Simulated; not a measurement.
Input:

MoN in space group P6/mmm (No. 191; Mo on 3f, N on 1a, N on 2d), a = 5.0215 Å, b = 5.0215 Å, c = 3.1594 Å, α = 90.00°, β = 90.00°, γ = 120.00°.

This is the PBEsol-relaxed structure.

Question: All from DFT-PBEsol with PAW potentials, unless another level is named. Predict the electronic character.

Answer: metallic (no gap).

Question: Predict the density of states at the Fermi level.

Answer: 0.78 states/eV per atom (mean over ±0.08 eV).

Question: And the formation energy from the elements (no fitted shifts)?

Answer: 0.46 eV/atom.

A made-up cell: these elements were put on the sites of a structure type; neither database checked (COD, Materials Project) lists it. COD files the formula under space group No. 186, so this cell is another polymorph or a model. Its standing as an ambient phase is unchecked. The PBEsol relaxation kept the symmetry of its start. At this level the phase is dynamically unstable (imaginary phonons). The run is not spin-polarised. With an odd number of electrons in the cell and no spin polarisation, the count alone makes it a metal. The references are the lowest solids computed at this level, not always the standard phases (solids in place of the gases). Scalar-relativistic: spin–orbit coupling is off unless named, which matters more the heavier the elements.

Potentials: the later of the program's two PAW sets.
